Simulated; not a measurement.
Formation energies in the Al–N system, lowest calculated structure of each composition. All values below come from PBEsol (plane waves to 420 eV, PAW, scalar-relativistic). Element references, the lowest calculated here: Al (Fm-3m), N (Pa-3); gases are represented by their molecular solids.

```
phase   x(N)  space group  E_f (eV/atom)
-----  -----  -----------  -------------
Al     0.000        Fm-3m           0.00
AlN    0.500        P6₃mc          -1.46
Al2N3  0.600         R-3c          -0.07
N      1.000         Pa-3           0.00
```

Construct the convex hull: which compounds lie on it, and how far above it are the others?

Al2N3 is a hypothetical corundum-type cell, made by putting N in place of O in Al2O3. A lower structure may exist, so its energy is an upper bound. On the hull: AlN. Al2N3 1.10 eV/atom above.

Hull of the energies calculated here, no anion corrections, zero temperature, no zero-point energy; an uncalculated phase could lie lower. Values are rounded to 0.01 eV/atom. Not shown to be the ambient phase of their composition (a lower form may be missing, and a cell relaxed within its start's symmetry can be a saddle point): Al2N3 (R-3c). All phases were run without spin polarisation, so a magnetic state of Al2N3, which is short of electrons to fill its N 2p shell, was not tried.
